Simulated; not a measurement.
Pt (diamond, Fd-3m) at seven volumes, the unnamed program at the PBEsol level (PAW), scaled uniformly. One row is withheld.

| V (Å³/atom) | P (GPa) |
|---|---|
| 20.926 | 16.46 |
| 21.615 | 9.91 |
| 22.305 | 4.49 |
| 22.995 | 0.00 |
| 23.685 | -3.71 |
| 24.375 | -6.76 |
| 25.065 | ? |

Question: Fit the shown pressures and predict the withheld one.

Answer: P = (3/2)B₀(x^(7/2) − x^(5/2))[1 + (3/4)(B′ − 4)(x − 1)] with x = (V₀/V)^(2/3). Least squares on the six rows gives V₀ = 22.995 Å³/atom, B₀ = 136 GPa, B′ = 5.35. At V = 25.065, x = 0.9442 and P = -9.31 GPa. The run itself gave -9.27 GPa.

The start of the workflow was typed in or built on a structure type; neither database checked (COD, Materials Project) lists it. It is not the phase usual at ambient conditions (space group No. 225). The PBEsol relaxation kept the symmetry of its start. At this level the phase is mechanically unstable. No spin polarisation was allowed. Scalar-relativistic: spin–orbit coupling is off unless named, which matters more the heavier the elements.

Potentials: the earlier of the program's two PAW sets. The files were generated under PBE; for other functionals the program regenerates the frozen cores, and for LDA and PBEsol the local potential too.
